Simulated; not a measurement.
According to DFT-PBEsol with PAW potentials, AlPd3N in the anti-perovskite structure (Pm-3m) relaxes to a = 4.077 Å. Al has 12 nearest neighbours from 2.88 Å (cuboctahedral); N has 6 nearest neighbours from 2.04 Å (octahedral). Its formation energy from the elements is -0.038 eV/atom, with no fitted shifts.

Electronic character: metallic (no gap). Gap from PBEsol with spin–orbit coupling: none (metallic).

The bulk modulus is 193 GPa. The relaxed-ion elastic constants in GPa are C11 = 312, C12 = 134, C44 = 29.9. The elastic constants imply a Debye temperature near 326 K. The highest mode at Γ lies at 538 cm⁻¹.

The start of the workflow was typed in or built on a structure type; neither database checked (COD, Materials Project) lists it. Its standing as an ambient phase is unchecked. Symmetry was held in the PBEsol relaxation. At this level the phase is dynamically unstable (imaginary phonons). The run is not spin-polarised. As this level gives no gap, shear constants depend on the k-mesh and smearing (Fermi–Dirac, 0.1 eV here). As this level gives no gap, phonon frequencies hold no LO–TO term and depend on the k-mesh and smearing (Fermi–Dirac, 0.1 eV here). The references are the lowest solids computed at this level, not always the standard phases (solids in place of the gases). Spin–orbit coupling is left out wherever it is not named.

Potentials: the earlier of the program's two PAW sets. The files were generated under PBE; for other functionals the program regenerates the frozen cores, and for LDA and PBEsol the local potential too.
